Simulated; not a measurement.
LaSF:
```
CELL_PARAMETERS angstrom
      4.05476     0.00000     0.00000
      0.00000     4.05476     0.00000
      0.00000     0.00000     6.97069
ATOMIC_POSITIONS crystal
  La 0.00000 0.50000 0.77004
  La 0.50000 0.00000 0.22996
  S  0.50000 0.00000 0.65166
  S  0.00000 0.50000 0.34834
  F  0.50000 0.50000 0.00000
  F  0.00000 0.00000 0.00000
```

Relaxed with r²SCAN. Special points in fractions of this cell's reciprocal vectors: Γ (0.000, 0.000, 0.000); X (0.000, 0.500, 0.000); M (0.500, 0.500, 0.000); Z (0.000, 0.000, 0.500); R (0.000, 0.500, 0.500); A (0.500, 0.500, 0.500).

Q: List the band energies nearest the valence-band maximum at these points for r²SCAN with spin–orbit coupling (plane waves, PAW).

A: In eV from the valence-band maximum; about four levels below and three above (degenerate sets whole), none deeper than 8.9 eV; points with the same levels are listed once.

| k | below | above |
|---|---|---|
| Γ | -0.05 -0.05 0.00 0.00 | 1.84 1.84 3.15 3.15 |
| X | -0.97 -0.97 -0.97 -0.97 | 3.54 3.54 3.54 3.54 |
| M | -0.56 -0.56 -0.56 -0.56 | 3.54 3.54 3.54 3.54 |
| Z | -0.25 -0.25 -0.16 -0.16 | 2.39 2.39 2.56 2.56 |
| R | -0.92 -0.92 -0.92 -0.92 | 3.54 3.54 3.54 3.54 |
| A | -0.53 -0.53 -0.53 -0.53 | 3.53 3.53 3.53 3.53 |

Space group P4/nmm. The first step of the workflow began from a Materials Project structure, measured or hypothetical; the Crystallography Open Database files this formula in space group No. 129, but the cells were not matched. Its standing as an ambient phase is unchecked. The r²SCAN relaxation kept the symmetry of its start; its stability against distortions is not shown here.

Potentials: the later of the program's two PAW sets.
